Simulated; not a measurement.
SiSe₂ in space group Ibam (No. 72; Si on 4a, Se on 8j) under volume change, the unnamed program at the PBE+D3(BJ) level (PAW), shape and atoms relaxed at each volume.

```tsv
V (Å³/atom)	E − E(relaxed) (meV/atom)	P (GPa)
24.602	11.1	1.66
25.413	4.5	0.96
26.224	___	___
27.035	0.0	0.00
27.846	0.9	-0.31
28.657	3.2	-0.57
29.469	___	___
```

**Question.** Some entries are withheld; supply them.

**Answer.** 
- 26.224, E − E(relaxed) (meV/atom): 1.0
- 26.224, P (GPa): 0.44
- 29.469, E − E(relaxed) (meV/atom): 6.5
- 29.469, P (GPa): -0.74

**Question.** What does a third-order Birch–Murnaghan fit give for V₀, B₀ and B′?

**Answer.** V₀ = 27.05 Å³/atom, B₀ = 12.2 GPa, B′ = 7.7.

The PBE+D3(BJ) relaxation kept the symmetry of its start; of distortions, only those at the zone centre were tested.

Potentials: the later of the program's two PAW sets.
